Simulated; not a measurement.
Ti$_{3}$InN (anti-perovskite)

```
CELL_PARAMETERS angstrom
      4.14973     0.00000     0.00000
      0.00000     4.14973     0.00000
      0.00000     0.00000     4.14973
ATOMIC_POSITIONS crystal
  Ti 0.00000 0.50000 0.50000
  Ti 0.50000 0.00000 0.50000
  Ti 0.50000 0.50000 0.00000
  In 0.00000 0.00000 0.00000
  N  0.50000 0.50000 0.50000
```

The volume is varied about the relaxed value V₀ at fixed cell shape. Symmetry pins the atoms to their sites.

Method: PBEsol (plane waves to 420 eV, PAW, scalar-relativistic). k mesh 11×11×11 (Γ-centred), Fermi-Dirac smearing 0.05 eV. Energies are smeared free energies. Stress and pressure are positive under compression. At this level Ti3InN is a metal. This structure of Ti3InN comes from the Materials Project and wasn't matched to a measured cell, so whether it has been observed is unchecked. Ti3InN is run without spin polarisation. Ti3InN was relaxed with its symmetry unable to fall. ΔE is measured from the relaxed starting cell.

The scan covers V/V₀ from 0.900 to 1.100 in 11 points.

### Question
What is the fitted pressure derivative B₀′?

### Answer
4.2.

### Question
What bulk modulus B₀ follows from a third-order Birch-Murnaghan fit?

### Answer
167 GPa.

(A scan under strain: stresses follow from slopes of the energy per volume, elastic moduli from its curvatures.)
